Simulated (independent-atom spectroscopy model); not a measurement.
# X-ray reflectivity of InSb / GaN

Calculated: specular X-ray reflectivity by Parratt recursion with Névot-Croce roughness and Henke factors; no beam divergence or background; θ is the grazing angle of incidence, not 2θ. Photon energy 10000 eV; layers from the top.

```
layer  density (g/cm³)  thickness (nm)  roughness of its top (nm)
 InSb             5.66            5.98                       0.61
  GaN             6.15       substrate                       0.54
```

| θ (°) | log₁₀ R |
| --- | --- |
| 0.1 | -0.03 |
| 0.15 | -0.04 |
| 0.2 | -0.07 |
| 0.25 | -0.13 |
| 0.3 | -1.14 |
| 0.35 | -1.61 |
| 0.4 | -1.90 |
| 0.45 | -2.11 |
| 0.5 | -2.30 |
| 0.55 | -2.49 |
| 0.6 | -2.68 |
| 0.65 | -2.88 |
| 0.7 | -3.10 |
| 0.75 | -3.31 |
| 0.8 | -3.52 |
| 0.85 | -3.69 |
| 0.9 | -3.83 |
| 0.95 | -3.94 |
| 1 | -4.03 |
| 1.05 | -4.12 |
| 1.1 | -4.23 |
| 1.15 | -4.35 |
| 1.2 | -4.50 |
| 1.25 | -4.67 |
| 1.3 | -4.85 |
| 1.35 | -5.04 |
| 1.4 | -5.22 |
| 1.45 | -5.36 |
| 1.5 | -5.47 |
| 1.55 | -5.55 |
| 1.6 | -5.63 |
| 1.65 | -5.72 |
| 1.7 | -5.82 |
| 1.75 | -5.96 |
| 1.8 | -6.11 |
| 1.85 | -6.30 |
| 1.9 | -6.51 |
| 1.95 | -6.72 |
| 2 | -6.91 |
| 2.05 | -7.06 |

The reflectivity stays below one half from 0.3° on. Away from its ends the grid shows no minima deeper than 0.02 in log₁₀ R, and log₁₀ R is -7.1 at 2.05°.
